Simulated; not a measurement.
HfO2 (fluorite, Fm-3m), DFT-PBEsol with PAW potentials: ε∞ = 5.38, cell volume 32.09 Å³. Infrared-active transverse modes:

| ω_TO (cm⁻¹) | oscillator strength S_xx (e²/amu) |
|---|---|
| 236.3 | 1.141 |

Problem. Compute the static dielectric constant.

Solution. Each mode adds (4.921e7/V) S/ω²: 31.32. So ε0 = 36.7.

Problem. What LO frequency does the Lyddane–Sachs–Teller relation give?

Solution. ω_LO = ω_TO √(ε0/ε∞) = 617 cm⁻¹.

This is a known high-temperature phase of the composition, computed here at zero pressure and temperature. The PBEsol relaxation kept the symmetry of its start. At this level the phase is dynamically unstable (imaginary phonons). No spin polarisation was allowed. Spin–orbit coupling is left out wherever it is not named.

Potentials: the earlier of the program's two PAW sets. The files were generated under PBE; for other functionals the program regenerates the frozen cores, and for LDA and PBEsol the local potential too.
